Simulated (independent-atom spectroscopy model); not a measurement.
X-ray reflectivity of Nb₂O₅ / SnO₂ / SiO₂ / Si

Model calculation of the specular X-ray reflectivity by Parratt recursion with Névot-Croce roughness and Henke factors; no beam divergence or background; θ is the grazing angle of incidence, not 2θ. Photon energy 6930.3 eV; layers from the top.

```tsv
layer	density (g/cm³)	thickness (nm)	roughness of its top (nm)
Nb₂O₅	4.32	9.25	0.69
SnO₂	6.71	1.98	0.43
SiO₂	1.92	2.91	0.33
Si	2.33	substrate	0.11
```

(θ (°), log₁₀ R): (0.100, -0.02), (0.150, -0.02), (0.200, -0.04), (0.250, -0.06), (0.300, -0.21), (0.350, -0.39), (0.400, -0.67), (0.450, -1.11), (0.500, -1.83), (0.550, -4.48), (0.600, -2.32), (0.650, -1.93), (0.700, -1.84), (0.750, -1.89), (0.800, -2.06), (0.850, -2.35), (0.900, -2.80), (0.950, -3.33), (1.000, -3.22), (1.050, -2.90), (1.100, -2.75), (1.150, -2.73), (1.200, -2.80), (1.250, -2.96), (1.300, -3.22), (1.350, -3.58), (1.400, -3.95), (1.450, -3.99), (1.500, -3.81), (1.550, -3.68), (1.600, -3.65), (1.650, -3.69), (1.700, -3.81), (1.750, -4.01), (1.800, -4.28), (1.850, -4.60), (1.900, -4.82), (1.950, -4.74), (2.000, -4.60), (2.050, -4.51), (2.100, -4.51), (2.150, -4.58), (2.200, -4.74), (2.250, -4.96), (2.300, -5.22), (2.350, -5.38), (2.400, -5.32), (2.450, -5.22), (2.500, -5.17), (2.550, -5.19)

The reflectivity stays below one half from 0.35° on. Away from its ends the grid shows 5 minima deeper than 0.02 in log₁₀ R, and log₁₀ R is -5.2 at 2.55°.
